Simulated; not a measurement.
Sc2F2N:
```yaml
crystal:
  lattice:
    - [3.19620, 0.00000, 0.00000]
    - [-1.59810, 2.76799, 0.00000]
    - [0.00000, 0.00000, 36.00000]
  atoms:
    - { symbol: F, position: [0.33333, 0.66667, 0.43287] }
    - { symbol: Sc, position: [0.66667, 0.33333, 0.46602] }
    - { symbol: N, position: [0.00000, 0.00000, 0.50000] }
    - { symbol: Sc, position: [0.33333, 0.66667, 0.53398] }
    - { symbol: F, position: [0.66667, 0.33333, 0.56713] }
```
The layer is periodic in x and y and isolated along z.

Relaxed with PBE. Special points in fractions of this cell's reciprocal vectors: Γ (0.000, 0.000, 0.000); M (0.500, 0.000, 0.000); K (0.333, 0.333, 0.000).

Question: List the band energies nearest the Fermi level at these points for plane-wave PAW PBE.

Answer: In eV from the Fermi level; about four levels below and three above (degenerate sets whole), none deeper than 8.9 eV; points with the same levels are listed once.

```json
[
 {"k": "Γ", "below": "-7.01 -7.01 -4.51 -3.59 -3.59", "above": "0.87 0.87 1.05"},
 {"k": "M", "below": "-5.23 -4.27 -3.92 -0.93", "above": "2.01 2.63 2.76"},
 {"k": "K", "below": "-7.04 -7.04 -4.93 -4.93 -4.33", "above": "1.12 1.48 1.48"}
]
```

Space group P-3m1 (M2XT2 MXene (fcc sites)-type). The layer was typed in or built on a layer type; whether it exists free-standing was not checked. Symmetry was held in the PBE relaxation; its stability against distortions is not shown here. The workflow began spin-polarised and lost its moments.

Potentials: the later of the program's two PAW sets.
